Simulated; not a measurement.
The relaxed structure here is a generated cell of BAs: the first start was made by placing the elements on the sites of a structure type, and the end was not matched to a known phase here, so it may be hypothetical. Known forms of BAs include space group No. 216.

A relaxed structure of BAs. Level of theory: PBEsol (plane waves to 420 eV, PAW, scalar-relativistic).

```xyz
4
Lattice="4.4114 0.0000 0.0000 0.0000 4.4114 0.0000 0.0000 0.0000 2.5980" Properties=species:S:1:pos:R:3 pbc="T T T"
B      0.0000     2.2057     0.0017
B      2.2057     0.0000     2.5963
As     2.2057     2.2057     0.0000
As     0.0000     0.0000     0.0000
```

### Question
Determine the symmetry and give the standard cell with its independent sites.

### Answer
Space group P4/mmm (No. 123); a = 3.119 Å, b = 3.119 Å, c = 2.598 Å, α = 90.00°, β = 90.00°, γ = 90.00°

```
atom  site  symmetry       x       y       z
----  ----  --------  ------  ------  ------
B       1c     4/mmm  0.5000  0.5000  0.0000
As      1a     4/mmm  0.0000  0.0000  0.0000
```

### Question
Give the shortest distances between elements (the closest pairs, up to four, under 3.6 Å).

### Answer
As–B 2.21 Å; B–B 2.60 Å; As–As 2.60 Å.

| Item | Value |
|---|---|
| Volume per atom | 12.64 Å³ |
| Band gap | zero (metallic) |
| Density of states at the Fermi level | about 0.38 states/eV/atom (0.05 eV Fermi–Dirac broadening, 11×11×18 k-mesh) |

No spin polarisation in the result.

The run could not lose the symmetry of its start, so the end can be a saddle point.
